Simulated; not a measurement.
# SnPt$_{3}$: what the smearing entropy tells about the Fermi level

These are results of an electronic-structure code, DFT PBE, scalar-relativistic, plane waves, PAW, not measurements.

```xyz
4
Lattice="4.0000 0.0000 0.0000 0.0000 4.0000 0.0000 0.0000 0.0000 4.0000" Properties=species:S:1:pos:R:3 pbc="T T T"
Sn    0.0000    0.0000    0.0000
Pt    0.0000    2.0000    2.0000
Pt    2.0000    0.0000    2.0000
Pt    2.0000    2.0000    0.0000
```

The plane-wave cutoff is 420 eV. The Γ-centred k-mesh is 10×10×10 and the spin treatment is unpolarised.

The same metal under several smearings of width σ, on one mesh. F is the free energy, TS the smearing's entropy term for the cell of 4 atoms, and E = F + TS. Gaussian occupations are ½ erfc[(ε − μ)/σ], and N counts both spins. Spin–orbit coupling is left out, which shifts the bands of heavy elements.

```tsv
rule	σ (eV)	F − F(narrowest) (meV/atom)	TS (meV/cell)
Fermi–Dirac	0.02	-0.201	1.773
Fermi–Dirac	0.05	-1.201	8.988
Fermi–Dirac	0.3	-53.142	504.214
Gaussian	0.02	0.000	0.317
Gaussian	0.1	-0.736	5.369
Gaussian	0.2	-2.766	22.429
```

Task: For a density of states N (both spins) that is flat over the smeared range, TS = Nσ²/2 (Gaussian) and (π²/3)Nσ² (Fermi–Dirac). What N does each run give?

Result:
```
       rule  σ (eV) N (states/eV a cell)
Fermi–Dirac    0.02                  1.35
Fermi–Dirac    0.05                  1.09
Fermi–Dirac     0.3                  1.70
   Gaussian    0.02                  1.58
   Gaussian     0.1                  1.07
   Gaussian     0.2                  1.12
```

Equal entropy needs σ_Gauss = π√(2/3) σ_FD = 2.57 σ_FD, so a Fermi–Dirac width acts like a Gaussian one 2.57 times as large. At moderate widths N lies between 1.07 and 1.35. The drift shows structure in the density of states within the smeared window (a rise with width points to a dip at the Fermi level, a fall to a peak or a steep flank), or a mesh too coarse for the narrower widths. At the narrowest widths only the few mesh levels within σ of μ count, so N can scatter there.

Task: To second order F = E0 − TS/2 and E = E0 + TS/2. How well does E0 = (E + F)/2 undo the smearing?

Result:
| rule | σ (eV) | F − E0(narrowest) (meV/atom) | (E + F)/2 − E0(narrowest) (meV/atom) |
| --- | --- | --- | --- |
| Fermi–Dirac | 0.02 | -0.24 | -0.02 |
| Fermi–Dirac | 0.05 | -1.24 | -0.12 |
| Fermi–Dirac | 0.3 | -53.18 | 9.84 |
| Gaussian | 0.02 | -0.04 | 0.00 |
| Gaussian | 0.1 | -0.78 | -0.10 |
| Gaussian | 0.2 | -2.81 | 0.00 |

At Gaussian 0.2 eV the free energy is off by -2.81 meV/atom and the mean by 0.00. What remains is of order σ⁴ plus the mesh error of the narrowest run, which is no exact reference. Forces and stress are derivatives of F, not of E0, so they keep the σ² error.

Time and hardware: 6 timed runs behind this (PBE single point; inputs of 4 atoms) took 3 to 4.2 s of wall time each (median 3.1 s), on 2 threads (processor not recorded). The program was a development build.
